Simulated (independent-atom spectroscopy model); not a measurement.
SrSnP: neutron scattering length density

Material: SrSnP, density 4.571 g/cm³ (from a DFT-relaxed cell). Computed from tabulated neutron scattering lengths and cross sections; absorption goes as the wavelength, and magnetic scattering is left out.

Input settings:

```yaml
task: "neutron"
elements: ["Sr", "Sn", "P"]
counts: [1, 1, 1]
density: 4.571   # g/cm^3
wavelength: 6.0   # A
hydrogen: "none present"
```

Wavelength 6 Å.

| Item | Value |
| --- | --- |
| Scattering length density | 2.13 × 10⁻⁶ Å⁻² |
| Critical q | 0.0104 Å⁻¹ |
| Absorption coefficient | 0.0804 cm⁻¹ |
| Incoherent coefficient | 0.00101 cm⁻¹ |
| N × coherent cross section (no crystal structure) | 0.167 cm⁻¹ |
| 1/e length, absorption and incoherent | 123 mm |
| X-ray scattering length density at Cu Kα (rₑNΣf₁, Henke) | 33.7 × 10⁻⁶ Å⁻² |
